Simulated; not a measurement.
Given:

TiC2:
```
CELL_PARAMETERS angstrom
      2.59846     0.00000     0.00000
     -1.29923     2.25033     0.00000
      0.00000     0.00000     4.12512
ATOMIC_POSITIONS crystal
  Ti 0.00000 0.00000 0.00000
  C  0.33333 0.66667 0.55046
  C  0.66667 0.33333 0.44954
```

This is the PBEsol-relaxed structure. Cartesian axes are those of the cell as given.

Question: All from PBEsol (plane waves, PAW), unless another level is named. Predict the Young's modulus.

Answer: 281 GPa.

Question: What about the elastic constants (relaxed ions, GPa)?

Answer: C11 = 714, C12 = 186, C13 = 113, C14 = 8.9, C33 = 308, C44 = 29.3.

Space group P-3m1. The start of the workflow was typed in or built on a structure type; neither database checked (COD, Materials Project) lists it. Whether it is the stable phase at ambient conditions was not checked. Symmetry was held in the PBEsol relaxation; whether a distortion lowers the energy is not shown. The run is not spin-polarised. Its formation energy is positive at this level, so the cell may be metastable or incomplete. As this level gives no gap, shear constants depend on the k-mesh and smearing (Fermi–Dirac, 0.1 eV here).

Potentials: the earlier of the program's two PAW sets. The files were generated under PBE; for other functionals the program regenerates the frozen cores, and for LDA and PBEsol the local potential too.
